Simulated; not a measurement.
# Calculated 39K NMR of the central transition for K2ZnGe2O6

Cell: a Materials Project structure (computed, not necessarily an observed phase).

```
K Zn Ge O
1.0
     3.25537   -4.95300    0.00000
     3.25537    4.95300    0.00000
     0.00000    0.00000   11.06503
K Zn Ge O
4 2 4 12
Direct
  0.78371 0.43034 0.92699
  0.56966 0.21629 0.57301
  0.21629 0.56966 0.42699
  0.43034 0.78371 0.07301
  0.69119 0.30881 0.25000
  0.30881 0.69119 0.75000
  0.82585 0.86203 0.36225
  0.13797 0.17415 0.13775
  0.17415 0.13797 0.86225
  0.86203 0.82585 0.63775
  0.60737 0.98434 0.33234
  0.54135 0.70475 0.61981
  0.70475 0.54135 0.38019
  0.39263 0.01566 0.83234
  0.99700 0.99700 0.50000
  0.45865 0.29525 0.11981
  0.06214 0.93786 0.25000
  0.29525 0.45865 0.88019
  0.00300 0.00300 0.00000
  0.93786 0.06214 0.75000
  0.01566 0.39263 0.16766
  0.98434 0.60737 0.66766
```

Atom numbers follow the list; atoms alike are taken as one site, whose name carries the number of the first.

Method: Kohn–Sham DFT, r2SCAN, plane waves and PAW, scalar-relativistic, 500 eV cutoff, Γ-centred 5×5×3 k-points, Fermi–Dirac smearing 0.02 eV.

39K has I = 3/2 and Q = 60.30 mb (Pyykkö 2018); at 16.4 T its Larmor frequency is ν₀ = 32.6 MHz. Only the quadrupole interaction is simulated: positions count from each site's isotropic chemical shift, and shift anisotropy, dipolar and J coupling are left out.

Problem. Give C_Q, η, the quadrupolar product P_Q = |C_Q|(1 + η²/3)^½, the second-order isotropic shift and the breadth of the pattern (static powder) for each K site.

Solution. 

```
site         first shell  C_Q (MHz)     η  P_Q (MHz)  δ_QIS (ppm)  breadth (kHz)
   K  9 O at 2.77–3.37 Å       2.71  0.47       2.81         -185           41.6
```

δ_QIS = −(ν_Q²/30ν₀²)[I(I+1) − 3/4](1 + η²/3) × 10⁶ ppm with ν_Q = 3|C_Q|/[2I(2I−1)]; it falls as 1/B₀² in ppm, and the breadth as 1/B₀ in kHz.

At this cell the principal stresses reach 5 GPa in size with r2SCAN, which can matter for small gradients. The largest force is 0.6 eV/Å, so the atoms aren't at the calculated equilibrium and relaxing them would move these values.

Hardware: 1 thread of Arm Neoverse V1 (aarch64; 8 cores open to the job, memory cap 2.5 GiB, no GPU), a shared host with a load of 0.6 a core. Wall time 4.6 min, CPU time 4.6 min, peak memory 1.5 GiB.
